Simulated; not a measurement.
Arsenic-doped silicon: the diamond structure with one Si atom per primitive supercell replaced by As and repeated periodically, AsSi₃₁ in space group I-43m (No. 217; Pearson symbol cI64) at seven volumes, PBE in a plane-wave PAW code, atoms relaxed at each with the cubic cell held fixed. One row is withheld.

| V (Å³/atom) | P (GPa) |
|---|---|
| 18.629 | 10.18 |
| 19.243 | 6.23 |
| 19.857 | 2.87 |
| 20.472 | 0.00 |
| 21.086 | -2.43 |
| 21.700 | -4.47 |
| 22.314 | ? |

Q: Fit the shown pressures and predict the withheld one.

A: P = (3/2)B₀(x^(7/2) − x^(5/2))[1 + (3/4)(B′ − 4)(x − 1)] with x = (V₀/V)^(2/3). Least squares on the six rows gives V₀ = 20.473 Å³/atom, B₀ = 87.5 GPa, B′ = 4.42. At V = 22.314, x = 0.9442 and P = -6.23 GPa. The run itself gave -6.19 GPa.

The ordered cell is a model of heavily doped silicon, not a known compound. The cell was relaxed with PBE under the symmetry of its start; its stability against distortions is not shown here.

Potentials: the later of the program's two PAW sets.
